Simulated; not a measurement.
In:
```xyz
3
Lattice="1.6437 0.9490 8.4555 -1.6437 0.9490 8.4555 0.0000 -1.8980 8.4555" Properties=species:S:1:pos:R:3 pbc="T T T"
In     0.0000     0.0000     0.0000
In     0.0000     0.0000    19.7306
In     0.0000     0.0000     5.6359
```

Relaxed with r²SCAN. Special points in fractions of this cell's reciprocal vectors: Γ (0.000, 0.000, 0.000); T (0.500, 0.500, 0.500); H2 (0.825, 0.175, 0.500); H0 (0.500, -0.175, 0.175); L (0.500, 0.000, 0.000); S0 (0.338, -0.338, 0.000); S2 (0.662, 0.000, 0.338); F (0.500, 0.000, 0.500).

List the band energies nearest the Fermi level at these points for r²SCAN in a plane-wave PAW code.

In eV from the Fermi level; about four levels below and three above (degenerate sets whole), none deeper than 8.9 eV; points with the same levels are listed once.

```
k                     below                     above
--  -----------------------  ------------------------
Γ   -7.59 -7.59 -0.05 -0.05  9.84 9.84 9.90 9.90 9.90
T               -5.08 -3.74       5.21 5.22 9.42 9.42
H2  -2.78 -1.68 -0.83 -0.72            0.71 0.74 1.56
L   -3.00 -2.95 -1.38 -1.22            3.16 4.04 5.34
S0  -1.48 -1.42 -0.13 -0.05            1.25 1.38 3.56
F   -3.52 -3.25 -0.67 -0.45            1.75 3.36 4.66
```

Space group R-3m (9R (Sm type)). The workflow started from a Materials Project entry (that database holds measured and hypothetical structures alike); the Crystallography Open Database copy checked does not list it. It is not the phase usual at ambient conditions (space group No. 139). The r²SCAN relaxation kept the symmetry of its start; whether a distortion lowers the energy is not shown. Spin–orbit coupling is left out wherever it is not named.

Potentials: the later of the program's two PAW sets.
